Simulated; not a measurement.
# RaHg3 in the AuCu3-type structure

Computed with an electronic-structure code (plane waves, PAW, 600 eV cutoff): PBE, scalar-relativistic, no spin polarisation, Γ-centred 5×3×5 mesh, 0.05 eV Gaussian smearing; PAW files: the program's generated set soft_2.

```
CELL_PARAMETERS angstrom
5.17714 0.00000 0.00000
0.00000 10.35428 0.00000
0.00000 0.00000 5.17714
ATOMIC_POSITIONS crystal
Ra 0.00000 0.00000 0.00000
Hg 0.00000 0.25000 0.50000
Hg 0.50000 0.25000 0.00000
Hg 0.50000 0.00000 0.50000
Ra 0.00000 0.50000 0.00000
Hg 0.00000 0.75000 0.50000
Hg 0.50000 0.75000 0.00000
Hg 0.50000 0.50000 0.50000
```

The cell came from substitution into a structure type; no database entry of this phase was matched, which doesn't show that none exists.

The cell above (space group Pm-3m at a tolerance of 0.05 Å) comes from a relaxation within its symmetry on a finer mesh. All atoms were then moved at random (spread 0.15 Å) and the cell was relaxed without symmetry at fixed volume.

A non-hydrostatic stress of up to 0.2 GPa remains in this cell.

**Question.** Does the structure survive?

**Answer.** It doesn't stay. The energy falls by 19.0 meV/atom and the symmetry goes from Pm-3m to Pmm2 (No. 25, tolerance 0.05 Å). It stays metallic.

The relaxed cell:

```cif
data_structure
_symmetry_space_group_name_H-M 'P 1'
_symmetry_Int_Tables_number 1
_cell_length_a 4.9917
_cell_length_b 10.2699
_cell_length_c 5.4136
_cell_angle_alpha 89.992
_cell_angle_beta 89.813
_cell_angle_gamma 90.002
_cell_volume 277.52
loop_
_atom_site_label
_atom_site_type_symbol
_atom_site_fract_x
_atom_site_fract_y
_atom_site_fract_z
_atom_site_occupancy
Ra1 Ra 0.00262 0.99449 0.00807 1
Hg1 Hg 0.00321 0.25031 0.50421 1
Hg2 Hg 0.50226 0.25035 0.02109 1
Hg3 Hg 0.50309 0.05833 0.51648 1
Ra2 Ra 0.00259 0.50612 0.00731 1
Hg4 Hg 0.00532 0.75012 0.48781 1
Hg5 Hg 0.50363 0.75051 0.81054 1
Hg6 Hg 0.50314 0.44239 0.51561 1
```

Conventional cell at that tolerance: a = 4.99 Å, b = 10.27 Å, c = 5.41 Å, α = 90.00°, β = 90.00°, γ = 90.00°.

(step (a selection, trial steps included), E − E(end) (meV/atom)): (1, 67.6), (2, 23.0), (3, 15.2), (4, 11.4), (5, 6.5), (6, 2.6), (7, 0.8), (8, 4.3), (9, 0.1), (10, 0.1), (11, 0.0), (12, 0.0)

For elements this heavy, spin–orbit coupling would shift levels and gaps; it isn't included here. The k-mesh is coarse, so small energy differences aren't converged.

Wall times with 8 atoms in the input, where recorded: PBE single point, 46 s; PBE fixed-volume relaxation, 40 min. They ran on 2 threads (processor not recorded). Launch command: `dft run input.yaml --threads 2 --pin off --max-ram 2662MiB --backend cpu --events-out ev --progress --plain --runs-dir out`. This isn't a like-for-like benchmark. The program was a development build.
